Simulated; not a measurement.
GaAs:
```
CELL_PARAMETERS angstrom
      4.04438     0.00000     0.00000
     -2.02219     3.50253     0.00000
      0.00000     0.00000    27.00000
ATOMIC_POSITIONS crystal
  Ga 0.33333 0.66667 0.51071
  As 0.66667 0.33333 0.48929
```
The layer is periodic in x and y and isolated along z.

Relaxed with PBE. Special points in fractions of this cell's reciprocal vectors: Γ (0.000, 0.000, 0.000); M (0.500, 0.000, 0.000); K (0.333, 0.333, 0.000).

Q: List the band energies nearest the valence-band maximum at these points for plane-wave PAW PBE.

A: In eV from the valence-band maximum; about four levels below and three above (degenerate sets whole), none deeper than 8.9 eV; … stands for higher levels left out; points with the same levels are listed once.

```
k              below        above
-  -----------------  -----------
Γ  -2.47 -0.13 -0.13  1.11 3.41 …
M  -5.89 -1.53 -0.50  1.76 2.69 …
K   -5.92 -3.13 0.00       1.82 …
```

Space group P3m1 (buckled honeycomb). The layer was typed in or built on a layer type; whether it exists free-standing was not checked. Symmetry was held in the PBE relaxation; its stability against distortions is not shown here. Scalar-relativistic: spin–orbit coupling is off unless named, which matters more the heavier the elements.

Potentials: the later of the program's two PAW sets.
